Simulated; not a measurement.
**Is this In2SnTe2 stable against decomposition?**

These are results of an electronic-structure code, DFT PBE, scalar-relativistic, plane waves, PAW, not measurements. Settings: cutoff 420 eV, Γ-centred meshes spaced at most about 0.3 Å⁻¹, and about 0.25 Å⁻¹ or finer for metals (2π included), Gaussian smearing. No spin polarisation.

Energies over the elements count from the elements' standard structures at the same level, with no fitted energy shifts. The references include grey tin.

Temperature and zero-point effects are left out. Spin–orbit coupling, which can matter for Te, is left out. The reference form of Te is held partly by dispersion forces, which this level lacks.

The competitors are the elements and 11 reference phases of this chemical system (from databases or known types, among them In2Te3, In2Te5, In3Te4, In4Te3, In7Te10, InSn2Te3, InSnTe2, InTe), relaxed at the same level; other known phases may be missing.

The candidate was reached from: BaP2Pd2 type (P4/mmm).

```yaml
crystal:
  lattice:
    - [4.31065, 0.00000, 0.00000]
    - [0.00000, 4.31065, 0.00000]
    - [0.00000, 0.00000, 8.45940]
  atoms:
    - { symbol: In, position: [0.50000, 0.00000, 0.50000] }
    - { symbol: In, position: [0.00000, 0.50000, 0.50000] }
    - { symbol: Sn, position: [0.00000, 0.00000, 0.00000] }
    - { symbol: Te, position: [0.50000, 0.50000, 0.80465] }
    - { symbol: Te, position: [0.50000, 0.50000, 0.19535] }
```

Q: Is it stable, and against what?

A: Not stable. Its formation energy is -0.050 eV/atom. The lowest competing mixture at this composition is this:

| phase | space group | source | share of atoms | ΔE_f (eV/atom) |
| --- | --- | --- | --- | --- |
| Sn | - | element | 0.1000 | 0.000 |
| In4Te3 | Pnnm (No. 58) | Materials Project | 0.7000 | -0.286 |
| SnTe | Fm-3m (No. 225) | Materials Project | 0.2000 | -0.288 |

The mixture lies at -0.258 eV/atom, and the candidate lies 0.21 eV/atom above it. The candidate matches no cell in the subsets of the Crystallography Open Database and the Materials Project at hand. The margin is far too high for a likely synthesis.
